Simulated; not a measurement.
CdS (wurtzite, space group No. 186) under volume change, plane-wave PAW PBEsol, shape and atoms relaxed at each volume.

```csv
V (Å³/atom),E − E(relaxed) (meV/atom),P (GPa),gap on the k-mesh (eV)
22.487,…,…,…
23.229,19.1,4.37,1.22
23.970,4.5,2.00,1.16
24.711,0.0,0.00,1.09
25.453,…,…,…
26.194,15.2,-3.12,0.96
26.935,32.6,-4.33,0.90
```

**Question.** Some entries are withheld; supply them.

**Answer.** 
- 25.453, E − E(relaxed) (meV/atom): 4.0
- 25.453, P (GPa): -1.69
- 25.453, gap on the k-mesh (eV): 1.03
- 22.487, E − E(relaxed) (meV/atom): 45.6
- 22.487, P (GPa): 7.17
- 22.487, gap on the k-mesh (eV): 1.29

**Question.** What does a third-order Birch–Murnaghan fit give for V₀, B₀ and B′?

**Answer.** V₀ = 24.71 Å³/atom, B₀ = 61.2 GPa, B′ = 4.6.

**Question.** How does the gap respond to pressure near equilibrium?

**Answer.** dE_g/d ln V ≈ -2.2 eV, so dE_g/dP = −(dE_g/d ln V)/B₀ ≈ 35 meV/GPa (for the gap sampled on this mesh).

Space group P6_3mc (wurtzite). The cell was relaxed with PBEsol under the symmetry of its start. Spin–orbit coupling is left out wherever it is not named.

Potentials: the earlier of the program's two PAW sets. The files were generated under PBE; for other functionals the program regenerates the frozen cores, and for LDA and PBEsol the local potential too.
